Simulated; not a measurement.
BaTiO$_{3}$, first-principles data

BaTiO₃:
```xyz
30
Lattice="5.6867 0.0000 0.0000 -2.8433 4.9248 0.0000 0.0000 0.0000 13.8769" Properties=species:S:1:pos:R:3 pbc="T T T"
Ba     2.8433     1.6416    12.5255
Ba     0.0000     3.2832     1.3514
Ba     0.0000     3.2832     5.5871
Ba     2.8433     1.6416     8.2898
Ba     0.0000     0.0000     3.4692
Ba     0.0000     0.0000    10.4077
Ti     2.8433     1.6416     2.1334
Ti     0.0000     3.2832    11.7435
Ti     0.0000     3.2832     9.0718
Ti     2.8433     1.6416     4.8051
Ti     0.0000     0.0000     0.0000
Ti     0.0000     0.0000     6.9384
O      0.0000     1.6269    12.7568
O      2.8433     3.2979     1.1201
O      4.2777     0.8135     5.8184
O     -1.4344     4.1113     8.0585
O      1.4344     4.1113    12.7568
O      1.4090     0.8135     1.1201
O      2.8433     3.2979     5.8184
O      0.0000     1.6269     8.0585
O     -1.4344     4.1113    12.7568
O      4.2777     0.8135     1.1201
O      1.4090     0.8135     5.8184
O      1.4344     4.1113     8.0585
O     -1.2812     2.5435    10.4077
O      4.1246     2.3813     3.4692
O      2.8433     0.1622     3.4692
O      0.0000     4.7626    10.4077
O      1.2812     2.5435    10.4077
O      1.5621     2.3813     3.4692
```

Space group P6_3/mmc (No. 194); conventional cell a = b = 5.6867 Å, c = 13.8769 Å, α = β = 90.00°, γ = 120.00°.

Method: the unnamed program at the PBEsol level (PAW). Structure relaxed to zero pressure with the same functional. Other levels are named where they apply.

### Cell and energy

```
Item                                                           Value
-----------------------------------------------------  -------------
Volume per atom                                             12.95 Å³
Density                                                   5.98 g/cm³
Formation energy from the elements (no fitted shifts)  -3.17 eV/atom
```

### Electronic structure

```
Quantity                                                                           Value
------------------------------------------------  --------------------------------------
Band gap                                                                1.84 eV (direct)
Valence-band maximum                                                                at Γ
Conduction-band minimum                                                             at Γ
Electron effective mass                           0.61, 0.61, 0.72 mₑ (principal values)
Electron effective mass with spin–orbit coupling  0.61, 0.61, 0.72 mₑ (principal values)
Hole effective mass                                  2.8, 6.0, 6.0 mₑ (principal values)
HSE06 gap on the PBEsol cell                                                     3.34 eV
Gap with spin–orbit coupling                                                     1.84 eV
```

### Mechanics

```
Quantity                                                                                        Result
--------------------------------------------  --------------------------------------------------------
Bulk modulus (Birch–Murnaghan fit)                                                           1540 kbar
Pressure derivative B′                                                                             4.6
Elastic constants (relaxed ions, GPa)         C11 = 274, C12 = 94.2, C13 = 87.1, C33 = 313, C44 = 65.3
Mechanical stability                                            stable (all eigenvalues of C positive)
Hill bulk and shear moduli                                                            155 and 82.0 GPa
Young's modulus                                                                                209 GPa
Poisson's ratio                                                                                   0.28
Debye temperature from the elastic constants                                                     523 K
```

### Phonons

```
Item                                                                          Value
--------------------------------------------------  -------------------------------
Highest zone-centre frequency (without LO–TO term)                         776 cm⁻¹
Zone-centre stability                               unstable, softest mode 95i cm⁻¹
```

The first step of the workflow began from a Materials Project structure, measured or hypothetical; the Crystallography Open Database files this formula in space group No. 194, but the cells were not matched. It is not the phase usual at ambient conditions (space group No. 99). The PBEsol relaxation kept the symmetry of its start. No spin polarisation was allowed. The references are the lowest solids computed at this level, not always the standard phases (solids in place of the gases). Scalar-relativistic: spin–orbit coupling is off unless named, which matters more the heavier the elements.

Potentials: the later of the program's two PAW sets.
